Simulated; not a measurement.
GePt:
```yaml
crystal:
  lattice:
    - [5.70454, 0.00000, 0.00000]
    - [0.00000, 3.68906, 0.00000]
    - [0.00000, 0.00000, 6.02178]
  atoms:
    - { symbol: Pt, position: [0.50107, 0.25000, 0.69108] }
    - { symbol: Pt, position: [0.00107, 0.25000, 0.80892] }
    - { symbol: Pt, position: [0.49893, 0.75000, 0.30892] }
    - { symbol: Pt, position: [0.99893, 0.75000, 0.19108] }
    - { symbol: Ge, position: [0.68513, 0.25000, 0.08905] }
    - { symbol: Ge, position: [0.18513, 0.25000, 0.41095] }
    - { symbol: Ge, position: [0.31487, 0.75000, 0.91095] }
    - { symbol: Ge, position: [0.81487, 0.75000, 0.58905] }
```

Relaxed with LDA.

**Question.** Decompose the optical modes at the zone centre into irreducible representations, and say which are infrared and Raman allowed.

**Answer.** Point group mmm: Γ_opt = 4Ag + 2Au + 2B1g + 3B1u + 4B2g + B2u + 2B3g + 3B3u. Infrared: B1u, B2u, B3u. Raman: Ag, B1g, B2g, B3g.

**Question.** Assign frequencies (DFPT, the unnamed program at the LDA level (PAW)).

**Answer.** Au 49, B1g 73, B3u 79, Ag 79, B3g 85, Ag 110, B1u 118, B2g 124, B2g 135, B3u 150, B1u 150, Ag 163, Au 179, B2u 185, B3g 190, B2g 199, B1g 201, Ag 221, B1u 235, B3u 250, B2g 257 cm⁻¹.

Subscripts of B labels follow the axes of the standard setting.

Space group Pnma. The LDA relaxation kept the symmetry of its start; of distortions, only those at the zone centre were tested. No spin polarisation was allowed. As this level gives no gap, phonon frequencies hold no LO–TO term and depend on the k-mesh and smearing (Fermi–Dirac, 0.1 eV here). Spin–orbit coupling is left out wherever it is not named.

Potentials: the later of the program's two PAW sets.
